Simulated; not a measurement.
FrF (zincblende structure)

Method: PBEsol, scalar-relativistic; no spin polarisation; PAW, 600 eV, Γ-centred 6×6×6 mesh, 0.05 eV Gaussian smearing. The datasets are the program's generated set soft_2.

```
Fr F
1.0
     0.00000    3.32355    3.32355
     3.32355    0.00000    3.32355
     3.32355    3.32355    0.00000
Fr F
1 1
Cartesian
  0.0000 0.0000 0.0000
  1.6618 1.6618 1.6618
```

The structure was built from a prototype; whether the compound forms in it isn't claimed.

The cell is relaxed to zero pressure at this level.

Elastic constants come from the stress of slightly strained cells with relaxed atoms, in GPa, Voigt order xx, yy, zz, yz, xz, xy in the Cartesian frame of the vectors above.

```
17.71 15.76 15.76  0.00  0.00  0.00
15.76 17.71 15.76  0.00  0.00  0.00
15.76 15.76 17.71  0.00  0.00  0.00
 0.00  0.00  0.00  3.26  0.00  0.00
 0.00  0.00  0.00  0.00  3.26  0.00
 0.00  0.00  0.00  0.00  0.00  3.26
```

Task: Work out the Voigt, Reuss and Hill moduli.

Result: Voigt: K = (C11 + C22 + C33 + 2(C12 + C13 + C23))/9 = 16.4 GPa, G = (C11 + C22 + C33 − C12 − C13 − C23 + 3(C44 + C55 + C66))/15 = 2.3 GPa. Reuss, from the compliances S = C⁻¹: K = 16.4 GPa, G = 1.7 GPa. Hill means: K = 16.4 GPa, G = 2.0 GPa.

Task: And Young's modulus, Poisson's ratio, Pugh's ratio and the anisotropy?

Result: E = 9KG/(3K + G) = 5.8 GPa, ν = (3K − 2G)/(6K + 2G) = 0.44, K/G = 8.15 (over the 1.75 that Pugh's rule, made for metals, takes as the line between brittle and ductile), universal anisotropy index 5G_V/G_R + K_V/K_R − 6 = 2.0. The eigenvalues of C are 1.9, 2.0, 3.3, 3.3, 3.3, 49 GPa, all positive.

Task: What sound velocities and Debye temperature follow for a polycrystal?

Result: With a density of 5.473 g/cm³ (mean mass 121.0 u, 36.71 Å³/atom), K = 16.41 and G = 2.01 GPa from the unrounded constants, v_l = √((K + 4G/3)/ρ) = 1870 m/s and v_t = √(G/ρ) = 610 m/s. The mean [(1/v_l³ + 2/v_t³)/3]^(−1/3) is 690 m/s, and θ_D = (ħ/k_B)(6π²/V)^(1/3) v_m ≈ 62 K, with V the volume an atom. This is the low-temperature, elastic estimate.

The equation of state, an independent route, gives B0 = 16.3 GPa, against 16.4 GPa here.

Cost: 25 s on 4 threads of Arm Neoverse V1, with other jobs on the host, peak memory 0.56 GiB.

 Scalar-relativistic only: spin–orbit splittings of the heavy atoms' levels are missing.
